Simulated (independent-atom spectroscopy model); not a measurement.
Simulated survey. Each area is atoms × Dirac-Hartree-Slater cross section × dipole angular factor (unpolarised light) × TPP-2M mean free path, with flat transmission and tabulated elemental binding energies, so there are no chemical shifts. The TPP-2M gap parameter is set to 0, which shortens the paths if the solid is an insulator. At this photon energy non-dipole terms are ignored and TPP-2M is extrapolated. Listed are full shells bound by more than 14 eV, with kinetic energy above 150 eV and area above 1 % of the strongest (a doublet is listed only if both partners pass the cuts on binding and kinetic energy, and then whole if its stronger partner passes 1 %); Auger lines and the 2s levels of N, O and F are left out, and shallow levels are bands in real solids. Conditions: photon energy 2984.3 eV, 54.7° between source and analyser; density 6.657 g/cm³.

Problem. Every element of the compound shows at least one peak. Which elements are present, and in what ratio?

```tsv
binding energy (eV)	relative intensity
29.2	2.8
29.8	2.0
42.2	13.7
74.1	11.6
120.8	16.8
124.9	8.9
180.1	12.9
284.2	4.9
574.1	68.3
583.8	35.7
696.0	68.1
1217.0	100.0
1248.1	52.3
1414.6	50.2
```

In this model the signal per atom, relative to the largest, is 1.00 for the peak at 1217.0, 0.341 for the peak at 574.1, 0.0493 for the peak at 284.2.

Solution. Cr₂GeC. Assignments: 29.2 Ge 3d5/2, 29.8 Ge 3d3/2, 42.2 Cr 3p, 74.1 Cr 3s, 120.8 Ge 3p3/2, 124.9 Ge 3p1/2, 180.1 Ge 3s, 284.2 C 1s, 574.1 Cr 2p3/2, 583.8 Cr 2p1/2, 696.0 Cr 2s, 1217.0 Ge 2p3/2, 1248.1 Ge 2p1/2, 1414.6 Ge 2s. Intensity over signal per atom gives Ge 100.0/1.00 ≈ 100, Cr 68.3/0.341 ≈ 200, C 4.9/0.0493 ≈ 100, in the ratio 1 : 2 : 1.
